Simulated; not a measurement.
Input deck for the program, then the block of the output on the nuclei.

The cell is a structure deposited in the COD, ions relaxed with PBE at fixed cell.

```yaml
crystal:
  lattice:
    - [5.6106, 0.0, 0.0]
    - [0.0, 5.6106, 0.0]
    - [0.0, 0.0, 5.6106]
  atoms:
    - { symbol: Ru, position: [0.0, 0.0, 0.0], spin: 2.0 }
    - { symbol: Ru, position: [0.5, 0.0, 0.5], spin: 2.0 }
    - { symbol: Ru, position: [0.5, 0.5, 0.0], spin: 2.0 }
    - { symbol: Ru, position: [0.0, 0.5, 0.5], spin: 2.0 }
    - { symbol: S, position: [0.3867720534, 0.3867720534, 0.3867720534] }
    - { symbol: S, position: [0.1132279466, 0.6132279466, 0.8867720534] }
    - { symbol: S, position: [0.8867720534, 0.1132279466, 0.6132279466] }
    - { symbol: S, position: [0.6132279466, 0.8867720534, 0.1132279466] }
    - { symbol: S, position: [0.6132279466, 0.6132279466, 0.6132279466] }
    - { symbol: S, position: [0.8867720534, 0.3867720534, 0.1132279466] }
    - { symbol: S, position: [0.1132279466, 0.8867720534, 0.3867720534] }
    - { symbol: S, position: [0.3867720534, 0.1132279466, 0.8867720534] }
magnetization:
  spin_polarized: true
kpoints:
  mp_grid: { grid: [5, 5, 5] }
scf:
  occupations: { method: fermi_dirac, width: 0.02 }
hamiltonian:
  xc: r2scan
  pseudopotentials: { kind: paw }
output:
  forces: true
  stress: true
  populations: true
  efg:
    quadrupole_moments_barn: { Ru: 0.079, S: -0.0694 }
    contact_densities: true
```

```sh
dft run input.yaml --threads 1 --pin off --max-ram 3072MiB --backend cpu --events-out ev --progress --plain --runs-dir out
```

Of the output, the block on the nuclei alone is shown; the set-up, the SCF iterations, energies, forces and stress are cut. One atom of each set with nearly equal values is shown.

```
--- PAW observables at the nuclei: V_zz in 10²¹ V/m², potentials from the cell's mean, atoms counted from 1 ---
  atom   1  Ru V_zz =    -4.694554   η = 0.0000   by run symmetry: allowed   C_q = -8.9676 MHz
            electrostatic potential = -6795.413156 V   contact ρ = 718972.611523 e/Å³   contact ρ_s (e/Å³): all electrons -0.000012, valence -0.000009
  atom   5  S  V_zz =   +15.528073   η = 0.0000   by run symmetry: allowed   C_q = -26.0574 MHz
            electrostatic potential = -1638.223779 V   contact ρ = 19739.844765 e/Å³   contact ρ_s (e/Å³): all electrons +0.000010, valence +0.000009
```

The run took 3.2 min of wall time (3.2 min of CPU time) and 1 GiB at its peak, on 1 thread of Arm Neoverse N1 (aarch64; 36 cores open to the job, memory cap 3.0 GiB, no GPU), a shared host with a load of 1.0 a core.

The program didn't check the stability of this electronic state in full, so a lower one may lie near. Without spin–orbit coupling (the program notes it for Ru) the gradients can shift by some per cent, and by up to a factor of two, as the program warns. With these PAW files V_zz is typically within 2 to 3 % of all-electron values, but misses above 10 % occur on Ru. The start moments die out, and the run ends without spin.
